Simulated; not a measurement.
**Electric field gradients in GePt at a changed volume**

The cell is a COD entry, relaxed with PBE at fixed cell and then changed (volume scaled by 0.96, ions relaxed).

Space group Pnma (No. 62); a = 5.6545, b = 3.6510, c = 6.0057 Å.

| site | Wyckoff | site symmetry | x | y | z |
| --- | --- | --- | --- | --- | --- |
| Ge | 4c | .m. | 0.8195 | 0.7500 | 0.5876 |
| Pt | 4c | .m. | 0.9943 | 0.7500 | 0.1885 |

One atom of each set is listed.

The numbers come from a DFT calculation (PBE, plane waves and PAW, scalar-relativistic, 420 eV cutoff, Γ-centred 8×13×8 k-points, Fermi–Dirac smearing 0.05 eV).

Conventions: |V_zz| ≥ |V_yy| ≥ |V_xx|, η = (V_xx − V_yy)/V_zz, C_Q = eQV_zz/h.

⁷³Ge: I = 9/2, Q = -196.0 mb. Quadrupole moments are those of Pyykkö's year-2017 table.

```
site  atoms                               first shell  V_zz (10²¹ V/m²)     η  C_Q (MHz)
  Ge      4       6 Pt at 2.48–2.62 Å, 2 Ge at 2.93 Å              6.33  0.98      -30.0
  Pt      4  6 Ge at 2.48–2.62 Å, 4 Pt at 2.91–2.92 Å              4.18  0.64          –
```

Pt has no stable isotope with a ground-state quadrupole moment in the table, so no C_Q is given.

With no gap above 0.1 eV, as in a metal, the gradients can converge slowly in k. Spin–orbit coupling is left out, which by the program's warning shifts gradients at and beside heavy atoms such as Pt by some per cent, and by up to a factor of two. At this changed cell the PBE pressure is 15 GPa. Where η is near 1 the sign of V_zz means little.

The run behind this (8 atoms in its input) needed 2.9 min of wall time on one thread of Intel Xeon 6975P-C (Granite Rapids), with a peak memory of 1.5 GiB. The command was `dft run input.yaml --threads 1 --pin off --max-ram 3072MiB --backend cpu --events-out ev --progress --plain --runs-dir out`. The host was shared, and the program was a development build.
